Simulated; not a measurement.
How far is this Mg2CdS3 from the hull?

Computed with DFT PBE, scalar-relativistic, plane waves, PAW. All cells share a 420 eV cutoff and Γ-centred k meshes spaced about 0.3 Å⁻¹ or finer (0.25 for metals, 2π included). No spin polarisation.

Formation energies are uncorrected and refer to the elements' standard structures at the same level.

All energies are static (0 K, no zero-point motion). The reference form of S is held partly by dispersion forces, which this level lacks.

The competitors are the elements and 13 reference phases of this chemical system (from databases or known types, among them CdS, CdS2, Mg15Cd, Mg2Cd, Mg3Cd, Mg5Cd, MgCd, MgCd2), relaxed at the same level; other known phases may be missing.

The candidate was reached from: a cell proposed by chemical analogy.

```cif
data_structure
_symmetry_space_group_name_H-M 'P 1'
_symmetry_Int_Tables_number 1
_cell_length_a 7.0890
_cell_length_b 7.0890
_cell_length_c 6.6219
_cell_angle_alpha 90.000
_cell_angle_beta 90.000
_cell_angle_gamma 60.000
_cell_volume 288.20
loop_
_atom_site_label
_atom_site_type_symbol
_atom_site_fract_x
_atom_site_fract_y
_atom_site_fract_z
_atom_site_occupancy
Mg1 Mg 0.49784 0.16605 0.49857 1
Mg2 Mg 0.50216 0.83395 0.99857 1
Mg3 Mg 0.16605 0.49784 0.99857 1
Mg4 Mg 0.83395 0.50216 0.49857 1
Cd1 Cd 0.17045 0.82955 0.49803 1
Cd2 Cd 0.82955 0.17045 0.99803 1
S1 S 0.17594 0.82406 0.88646 1
S2 S 0.48907 0.16718 0.87168 1
S3 S 0.51093 0.83282 0.37168 1
S4 S 0.82406 0.17594 0.38646 1
S5 S 0.16718 0.48907 0.37168 1
S6 S 0.83282 0.51093 0.87168 1
```

The lowest competing mixture at this composition:

```csv
phase,space group,source,share of atoms,ΔE_f (eV/atom)
CdS,P6_3mc (No. 186),COD,0.3333,-0.660
MgS,Fm-3m (No. 225),textbook type,0.6667,-1.444
```

**Question.** What are the hull's energy here, the candidate's formation energy and its margin?

**Answer.** The hull lies at -1.183 eV/atom, the weighted sum of the last column. The candidate has -1.178 eV/atom, which is level with it within the noise. The candidate matches no cell in the subsets of the Crystallography Open Database and the Materials Project at hand.
